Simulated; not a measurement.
TiPbO₃:
```
TiPbO3
1.0
    3.91959     0.00000     0.00000
    0.00000     3.91959     0.00000
    0.00000     0.00000     3.91959
Ti Pb O
1 1 3
Direct
  0.50000   0.50000   0.50000
  0.00000   0.00000   0.00000
  0.50000   0.00000   0.50000
  0.00000   0.50000   0.50000
  0.50000   0.50000   0.00000
```

Relaxed with PBEsol. Special points in fractions of this cell's reciprocal vectors: Γ (0.000, 0.000, 0.000); X (0.000, 0.500, 0.000); M (0.500, 0.500, 0.000); R (0.500, 0.500, 0.500).

Question: List the band energies nearest the valence-band maximum at these points for PBEsol in a plane-wave PAW code.

Answer: In eV from the valence-band maximum; about four levels below and three above (degenerate sets whole), none deeper than 8.9 eV; points with the same levels are listed once.

| k | below | above |
|---|---|---|
| Γ | -1.63 -1.63 -1.63 -1.06 -1.06 -1.06 | 1.58 1.58 1.58 |
| X | -1.87 -1.05 -1.05 0.00 | 1.58 2.66 3.33 3.33 |
| M | -2.83 -2.83 -2.18 -1.56 -0.41 | 3.36 3.36 4.05 |
| R | -4.57 -4.57 -0.46 -0.46 -0.46 | 3.67 3.67 3.67 |

Space group Pm-3m (cubic perovskite). This is a known high-temperature phase of the composition, computed here at zero pressure and temperature. The PBEsol relaxation kept the symmetry of its start. At this level the phase is dynamically unstable (imaginary phonons). No spin polarisation was allowed. Scalar-relativistic: spin–orbit coupling is off unless named, which matters more the heavier the elements.

Potentials: the earlier of the program's two PAW sets. The files were generated under PBE; for other functionals the program regenerates the frozen cores, and for LDA and PBEsol the local potential too.
